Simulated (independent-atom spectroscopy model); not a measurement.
**Cs₆Cr₂O₇: photoelectron survey**

Material: Cs₆Cr₂O₇, density 4.783 g/cm³ (from a DFT-relaxed cell). Simulated without chemical shifts from Dirac-Slater cross sections, dipole angular factors and TPP-2M paths; analyser transmission is flat. The TPP-2M gap parameter is set to 0, which shortens the paths if the solid is an insulator. At this photon energy non-dipole terms are ignored and TPP-2M is extrapolated. Listed are full shells bound by more than 14 eV, with kinetic energy above 150 eV and area above 1 % of the strongest (a doublet is listed only if both partners pass the cuts on binding and kinetic energy, and then whole if its stronger partner passes 1 %); Auger lines and the 2s levels of N, O and F are left out, and shallow levels are bands in real solids.

Input settings:

```yaml
task: "xps"
elements: ["Cs", "Cr", "O"]
counts: [6, 2, 7]
density: 4.783   # g/cm^3
photon_energy: 5414.7   # eV
source_analyser_angle: 45   # deg
valence_electrons: 60
tpp_gap_parameter: 0.0   # eV
```

Conditions: photon energy 5414.7 eV, 45° between source and analyser.

| binding energy (eV) | assignment | relative intensity |
| --- | --- | --- |
| 22.7 | Cs 5s | 2.2 |
| 42.2 | Cr 3p | 1.3 |
| 74.1 | Cr 3s | 1.6 |
| 77.5 | Cs 4d5/2 | 10.7 |
| 79.8 | Cs 4d3/2 | 7.7 |
| 161.3 | Cs 4p3/2 | 22.9 |
| 172.4 | Cs 4p1/2 | 12.9 |
| 232.3 | Cs 4s | 13.0 |
| 532.0 | O 1s | 9.8 |
| 574.1 | Cr 2p3/2 | 6.7 |
| 583.8 | Cr 2p1/2 | 3.5 |
| 696.0 | Cr 2s | 10.3 |
| 726.6 | Cs 3d5/2 | 57.4 |
| 740.5 | Cs 3d3/2 | 40.9 |
| 1003.0 | Cs 3p3/2 | 100.0 |
| 1071.0 | Cs 3p1/2 | 55.3 |
| 1211.0 | Cs 3s | 47.2 |

Q: How do the shares of the listed intensity compare with the atomic fractions?

A: Cs: 91.8 % of the intensity, 40.0 % of the atoms; Cr: 5.8 % of the intensity, 13.3 % of the atoms; O: 2.4 % of the intensity, 46.7 % of the atoms. Subshell cross sections and mean free paths differ from peak to peak.
